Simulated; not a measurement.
Bi2NiSe4:
```xyz
7
Lattice="3.9847 0.0000 0.0000 -1.9923 3.4508 0.0000 0.0000 0.0000 46.0000" Properties=species:S:1:pos:R:3 pbc="T T F"
Se     0.0000     0.0000    27.9265
Bi     1.9923     1.1503    19.6901
Se     1.9923     1.1503    24.2639
Bi     0.0000     2.3006    26.3099
Se     0.0000     2.3006    21.7361
Ni     0.0000     0.0000    23.0000
Se     0.0000     0.0000    18.0735
```
The run is spin-polarised, in the one order tried: ferromagnetic.
Free-standing layer in the xy plane with vacuum along z and no interaction between images.

Relaxed with r²SCAN+D4.

Task: All from the unnamed program at the r²SCAN+D4 level (PAW), unless another level is named. Give the net moment.

Result: 0.29 μB per atom.

Task: And the Bader charges?

Result: Se -0.80 to -0.65, Bi +1.10, Ni +0.71 e.

Space group P-3m1 (MnBi2Te4-type). The layer was typed in or built on a layer type; whether it exists free-standing was not checked. The r²SCAN+D4 relaxation kept the symmetry of its start; its stability against distortions is not shown here. The final state is ferromagnetic, the only order run, not a proven ground state. The cell computed holds one magnetic atom, so no antiferromagnetic order was within reach. Other orbital occupations within this spin state were not tried. No Hubbard U is applied. Spin–orbit coupling is left out wherever it is not named.

Potentials: the later of the program's two PAW sets.
